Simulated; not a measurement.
## FeBrO: settings compared

Run with:

```bash
dft run input.yaml --threads 1 --pin off --max-ram 2560MiB --backend cpu --events-out ev --progress --plain --runs-dir out
```

The input file (plane waves):

```yaml
crystal:
  lattice:
    - [3.8906, 0.0, 0.0]
    - [0.0, 7.936825, 0.0]
    - [0.0, 0.0, 3.423728]
  atoms:
    - { symbol: Fe, position: [0.0, 0.097, 0.5] }
    - { symbol: Fe, position: [0.5, 0.903, 0.0] }
    - { symbol: Br, position: [0.0, 0.305, 0.0] }
    - { symbol: Br, position: [0.5, 0.695, 0.5] }
    - { symbol: O, position: [0.0, 0.917, 0.0] }
    - { symbol: O, position: [0.5, 0.083, 0.5] }
  symmetry: { tolerance: 0.0003 }
kpoints:
  mp_grid: { grid: [5, 3, 5], shift: [0, 0, 0] }
magnetization:
  spin_polarized: false
scf:
  occupations: { method: fermi_dirac, width: 0.0296 }
hamiltonian:
  pseudopotentials: { kind: paw }
  xc: pbe
basis:
  ecutwfc: 420
output:
  forces: true
  stress: true
  eigenvalues: true
relax:
  max_steps: 40
  cell: {}
```

Origin of the cell: a known structure type with other elements, at an estimated volume, so it need not be a known compound.

Output of this run (shortened):

```
Pseudopotentials: kind: paw
Pseudopotential: Fe, paw, valence charge 16, recommended cutoff 420 eV (normal), Fe.paw
Pseudopotential: Br, paw, valence charge 7, recommended cutoff 420 eV (normal), Br.paw
Pseudopotential: O, paw, valence charge 6, recommended cutoff 420 eV (normal), O.paw
Functional definition: PBE
  exchange = pbe_x(kappa = kappa, mu = beta*pi^2/3)
  correlation = pbe_c(beta = beta)
Crystal: 6 atoms, lattice volume = 105.721 Å³
Basis set: ecut = 420 eV, 2097 PW (Γ), exchange–correlation on 54×108×48 points (8 copies of the dense FFT grid, shifted against one another)
Bands: 35, of which v1, the nominal top of the filled ones, is band 29 counted from 1 (28 counted from 0)
Symmetry: 8 space group operations
Space group: Pmmn (ITA 59), of the structure as read, at distance tolerance 1.4e-3 Å
[… 7 lines left out …]
Initial density: superposition of atomic densities (neutral atoms: chi_scale 0, normalization atom), corrected by the library's trained network
Functional: x = pbe(κ = 0.804, μ = 0.219515), c = pbe(β = 0.066725)
SCF iter   1: F=—  HF=-15660.349116 eV  Δρ=5.14e-3  dr2=2.18e-2  defer=1
SCF iter   2: F=—  HF=-15660.350772 eV  Δρ=3.16e-3  dr2=7.87e-3  defer=8
SCF iter   3: F=—  HF=-15660.350094 eV  Δρ=2.08e-3  dr2=1.83e-3  defer=8
SCF iter   4: F=—  HF=-15660.350007 eV  Δρ=1.67e-3  dr2=1.72e-3  defer=8
SCF iter   5: F=—  HF=-15660.349810 eV  Δρ=7.55e-4  dr2=6.06e-4  defer=8
SCF iter   6: F=—  HF=-15660.349772 eV  Δρ=3.51e-4  dr2=1.16e-4  defer=8
SCF iter   7: F=—  HF=-15660.349767 eV  Δρ=1.53e-4  dr2=2.41e-5  defer=8
SCF iter   8: F=—  HF=-15660.349758 eV  Δρ=3.61e-5  dr2=1.35e-6  defer=8
SCF iter   9: F=-15660.349758 eV  HF=-15660.349758 eV  Δρ=1.08e-5  dr2=9.30e-8
relax step   1: F+E_penalty+E_count = -15660.349758 eV  Δ(F+E_penalty+E_count) = +0.000e0 eV  max|allowed force component| = 1.829e0 eV/Å  Δτ_max = 0.0000 Å  P = -8.778 GPa  Ω = 105.721 Å³  ( […]
relax step   2: F+E_penalty+E_count = -15661.004597 eV  Δ(F+E_penalty+E_count) = -6.548e-1 eV  max|allowed force component| = 8.952e-1 eV/Å  Δτ_max = 0.1461 Å  P = -4.870 GPa  Ω = 102.241 Å³ […]
relax step   3: F+E_penalty+E_count = -15661.222667 eV  Δ(F+E_penalty+E_count) = -2.181e-1 eV  max|allowed force component| = 3.063e-1 eV/Å  Δτ_max = 0.1667 Å  P = +3.273 GPa  Ω = 99.774 Å³ […]
relax step   4: F+E_penalty+E_count = -15661.247869 eV  Δ(F+E_penalty+E_count) = -2.520e-2 eV  max|allowed force component| = 1.019e-1 eV/Å  Δτ_max = 0.0361 Å  P = -0.149 GPa  Ω = 101.005 Å³ […]
relax step   5: F+E_penalty+E_count = -15661.249349 eV  Δ(F+E_penalty+E_count) = -1.480e-3 eV  max|allowed force component| = 3.563e-2 eV/Å  Δτ_max = 0.0185 Å  P = -0.013 GPa  Ω = 101.748 Å³ […]
[… 11 lines left out …]
relax step  17: F+E_penalty+E_count = -15661.258692 eV  Δ(F+E_penalty+E_count) = +1.601e-3 eV  max|allowed force component| = 4.338e-3 eV/Å  Δτ_max = 0.0244 Å  P = +0.025 GPa  Ω = 106.407 Å³ […]
relax step  18: F+E_penalty+E_count = -15661.262425 eV  Δ(F+E_penalty+E_count) = -3.733e-3 eV  max|allowed force component| = 4.358e-3 eV/Å  Δτ_max = 0.0000 Å  P = +0.049 GPa  Ω = 106.407 Å³  stress off target by 1.04e-1 GPa […]
relax step  19: F+E_penalty+E_count = -15661.261262 eV  Δ(F+E_penalty+E_count) = +1.164e-3 eV  max|allowed force component| = 3.292e-3 eV/Å  Δτ_max = 0.0177 Å  P = +0.023 GPa  Ω = 107.259 Å³ […]
relax step  20: F+E_penalty+E_count = -15661.260649 eV  Δ(F+E_penalty+E_count) = +6.128e-4 eV  max|allowed force component| = 2.018e-3 eV/Å  Δτ_max = 0.0073 Å  P = +0.005 GPa  Ω = 107.620 Å³ […]
relax step  21: F+E_penalty+E_count = -15661.262906 eV  Δ(F+E_penalty+E_count) = -2.257e-3 eV  max|allowed force component| = 1.989e-3 eV/Å  Δτ_max = 0.0000 Å  P = +0.009 GPa  Ω = 107.620 Å³  stress off target by 3.90e-2 GPa […]
SCF 21 converged in 8 iterations: F = -15661.262906 eV  dr2 = 5.59e-11
basis re-selected at this cell: Δ(F+E_penalty+E_count) = -2.257e-3 eV, ΔP = +0.004 GPa vs the last step (what re-selecting the basis moved, of the pressure what is left beyond the Pulay corre […]
SCF converged after 8 iterations
Free energy (F): -15661.262906 eV
Harris-Foulkes:  -15661.262906 eV  (|F-HF|=9.09e-12)
Internal energy: -15661.238989 eV  (E = F + TS)
E sigma→0 (E₀):  -15661.250948 eV
Entropy (-TS):   -0.023916 eV (-3.986 meV/atom)
Fermi energy:    6.561902 eV
--- Per-component energies (eV) ---
  E_band       = -852.964571
  E_kinetic    = 1312.558255
  E_local      = -14373.137580  (includes V_loc(G=0)·N_el)
  E_nonlocal   = 676.017710
  E_hartree    = 6455.815320
  E_xc         = -908.732107
  E_vxc        = -694.517170  (∫ρ·V_xc dr)
  E_paw        = -7538.473410  (= ΣΔE_a)
  E_vpaw       = -685.522189  (= ΣTr[D̂ρ^β])
  E_aug_tail   = 0.006629  (compensation charges beyond the density's cutoff)
  E_ewald      = -1285.293804
  E_smearing   = -0.023916  (= −TS)
  Σ components = -15661.262906   (vs F -15661.262906, Δ=0.00e0)
--- Forces (eV/Å), atoms counted from 1 ---
  atom   1  Fe     0.000000    -0.001989     0.000000
  atom   2  Fe     0.000000     0.001989     0.000000
  atom   3  Br     0.000000     0.001041     0.000000
  atom   4  Br     0.000000    -0.001041     0.000000
  atom   5  O      0.000000    -0.001567     0.000000
  atom   6  O      0.000000     0.001567     0.000000
  max |Σ_I F_I| component: 0.00e0 eV/Å
--- Stress (GPa, compression-positive) ---
       -0.006736       0.000000       0.000000
        0.000000       0.039013       0.000000
        0.000000       0.000000      -0.003861
  P = ⅓ Tr σ = 0.0095 GPa (0.095 kbar)
--- Relaxed structure (17 steps of the walk, 17 accepted, 4 SCFs on fresh bases) ---
  F+E_penalty+E_count = -15661.262906 eV   max|allowed force component| = 1.989e-3 eV/Å   (the final SCF, on the basis selected at the relaxed cell)
  cell:  # Å, volume = 107.6201 Å³
    - [3.663944, 0.0, 0.0]
    - [0.0, 8.975925, 0.0]
    - [0.0, 0.0, 3.272392]
  atoms:
    - { symbol: Fe, position: [0.0, 0.092175, 0.5] }
    - { symbol: Fe, position: [0.5, 0.907825, 0.0] }
    - { symbol: Br, position: [0.0, 0.283666, 0.0] }
    - { symbol: Br, position: [0.5, 0.716334, 0.5] }
    - { symbol: O, position: [0.0, 0.959242, 0.0] }
    - { symbol: O, position: [0.5, 0.040758, 0.5] }
```

The same input was run again with these changes:

1. `scf.occupations.method` fermi_dirac → cold; `scf.occupations.width` 0.0296 → 0.1; `scf.mixing.preconditioner` default → kerker
2. `relax.f_tol` default → 0.1; `relax.max_displacement` default → 0.5
3. `crystal.symmetry` { tolerance: 0.0003 } → { detect: false }; `basis.ecutrho_ratio` default → 12; `kpoints.mp_grid.grid` [5, 3, 5] → [6, 4, 6]
4. `relax.f_tol` default → 0.005; `relax.max_displacement` default → 0.05; `scf.convergence.dr2_threshold` default → 1.0e-05

```csv
run,end,SCF iterations,volume (Å³/atom),max force component (eV/Å),moment (μB),ΔE(σ→0) (meV/atom)
base,converged,172,17.94,0.002,–,0
1,converged,232,17.96,0.001,–,-0.40
2,converged,166,17.90,0.007,–,0.01
3,converged,148,17.83,0.001,–,0.86
4,converged,136,17.90,0.001,–,0.01
```

Energies are compared only where functional, datasets, charge and starting cell are the same.

Caveats of the base run: no spin polarisation, so a magnetic state may lie lower; the k mesh is coarse if the cell is a metal; the relaxation held the start's symmetry, so the end may be a saddle point.

Run 3: the displaced walk ended near the symmetry of the start; the program displaced the start to leave a saddle point.
Run 4: the SCF threshold is loose for forces.

The base run took 93 s on 1 thread of Arm Neoverse V2, on a shared host, peak memory 0.39 GiB, from the program's own first density.
